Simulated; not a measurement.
**How far is this BRu4 from the hull?**

All numbers below come from DFT PBE, scalar-relativistic, plane waves, PAW. All cells share a 420 eV cutoff and Γ-centred k meshes spaced about 0.3 Å⁻¹ or finer (0.25 for metals, 2π included). No spin polarisation.

Energies over the elements count from the elements' standard structures at the same level, with no fitted energy shifts.

These are static total energies at zero pressure.

The competitors are the elements and 4 reference phases of this chemical system (from databases or known types: B2Ru, B3Ru2, B3Ru7, B8Ru11), relaxed at the same level; other known phases may be missing.

The candidate was reached from: a cell proposed by chemical analogy.

```cif
data_structure
_symmetry_space_group_name_H-M 'P6_3/mmc'
_symmetry_Int_Tables_number 194
_cell_length_a 2.7733
_cell_length_b 2.7733
_cell_length_c 18.5849
_cell_angle_alpha 90.000
_cell_angle_beta 90.000
_cell_angle_gamma 120.000
_cell_volume 123.79
loop_
_atom_site_label
_atom_site_type_symbol
_atom_site_symmetry_multiplicity
_atom_site_Wyckoff_symbol
_atom_site_fract_x
_atom_site_fract_y
_atom_site_fract_z
_atom_site_occupancy
B1 B 2 d 0.66667 0.33333 0.25000 1
Ru1 Ru 4 f 0.33333 0.66667 0.17266 1
Ru2 Ru 4 f 0.66667 0.33333 0.05747 1
```

Q: Into what would it decompose?

A: Its formation energy is -0.075 eV/atom. The lowest competing mixture at this composition is this:

| phase | space group | source | share of atoms | ΔE_f (eV/atom) |
| --- | --- | --- | --- | --- |
| Ru | - | element | 0.6667 | 0.000 |
| B3Ru2 | P6_3/mmc (No. 194) | COD | 0.3333 | -0.330 |

The mixture lies at -0.110 eV/atom, and the candidate lies 35 meV/atom above it. The candidate matches no cell in the subsets of the Crystallography Open Database and the Materials Project at hand. Such a margin is small enough for a metastable phase. Phonons aren't part of this comparison.
